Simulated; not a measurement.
MgTe (wurtzite, P6_3mc) at seven volumes, PBEsol in a plane-wave PAW code, shape and atoms relaxed at each. One row is withheld.

```csv
V (Å³/atom),P (GPa),gap on the k-mesh (eV)
30.376,4.15,2.82
31.378,2.54,2.67
32.379,1.17,2.52
33.381,0.00,2.39
34.382,?,?
35.384,-1.87,2.14
36.385,-2.60,2.02
```

Problem. Fit the shown pressures and predict the withheld one.

Solution. P = (3/2)B₀(x^(7/2) − x^(5/2))[1 + (3/4)(B′ − 4)(x − 1)] with x = (V₀/V)^(2/3). Least squares on the six rows gives V₀ = 33.378 Å³/atom, B₀ = 36.1 GPa, B′ = 4.19. At V = 34.382, x = 0.9804 and P = -1.01 GPa. The run itself gave -1.00 GPa.

Problem. Do the same for the gap.

Solution. A parabola in y = ln(V/V₀) gives E_g = 2.39 + (-4.4)y + (2)y² eV; at y = 0.0296 that is 2.26 eV. The run gave 2.26 eV.

The cell was relaxed with PBEsol under the symmetry of its start. Scalar-relativistic: spin–orbit coupling is off unless named, which matters more the heavier the elements.

Potentials: the later of the program's two PAW sets.
